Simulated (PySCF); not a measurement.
C5H7N (SMILES C=C1C=NCC1): values from several kinds of calculation

**Molecular properties.** Dipole moment: 2.05 D (CAM-B3LYP/def2-TZVP, PySCF) [1]. Dipole moment: 1.94 D (PBE/def2-TZVP, PySCF) [1]. Highest occupied level: -8.32 eV (CAM-B3LYP/def2-TZVP, PySCF) [1]. Highest occupied level: -6.01 eV (PBE/def2-TZVP, PySCF) [1]. Mean static polarisability: 65.4 bohr³ (CAM-B3LYP/def2-TZVP, PySCF) [1]. Mean static polarisability: 67.5 bohr³ (PBE/def2-TZVP, PySCF) [1]. Orbital gap: 8.31 eV (CAM-B3LYP/def2-TZVP, PySCF) [1]. Orbital gap: 3.91 eV (PBE/def2-TZVP, PySCF) [1].

[1] gas phase, geometry PBE0-D3(BJ)/def2-SVP.

Read each number with its level of theory.
